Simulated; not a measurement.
## Notes on HgSe

```
CELL_PARAMETERS angstrom
0.00000 3.05010 3.05010
3.05010 0.00000 3.05010
3.05010 3.05010 0.00000
ATOMIC_POSITIONS crystal
Hg 0.00000 0.00000 0.00000
Se 0.25000 0.25000 0.25000
```

Level: r2SCAN, no spin polarisation; 500 eV; 10×10×10 Γ-centred mesh; fermi-dirac occupations (width 0.1 eV); the program, fixed geometry.

Task: Is there a gap?

Result: It is a semimetal on this mesh, with about 0.005 states/eV a cell as the mean within 0.25 eV of the Fermi level.

Task: Give the Bader charges.

Result: Bader charges in e: Hg +0.43, Se -0.43. In the mean Hg gives up most and Se takes most.

Task: Is it stable against the elements?

Result: -0.25 eV an atom against the elements' usual phases (free molecules for gases, crystals otherwise, with no correction for O₂ or N₂), so it is bound against them; other compounds may still compete. Relaxing would lower it.

Task: What do density and ELF say about some of the short contacts?

Result: Hg–Se at 2.64 Å: least valence density 0.42 e/Å³ and ELF 0.34 there. Both are smooth PAW fields, read partly inside the augmentation spheres.

Task: Is the cell too large or too small?

Result: The pressure is 2.3 GPa (compression positive), so with the atoms held at these fractions the cell would first expand.

Origin: a known structure type with other elements, at an estimated volume, so it need not be a known compound.

Cost: 48 s on 1 thread of Intel(R) Xeon(R) Platinum 8259CL CPU @ 2.50GHz (Skylake/Cascade Lake), with other jobs on the host, peak memory 0.55 GiB (start from a saved density). The time holds forces, stress, Bader, DOS, bands, ELF.
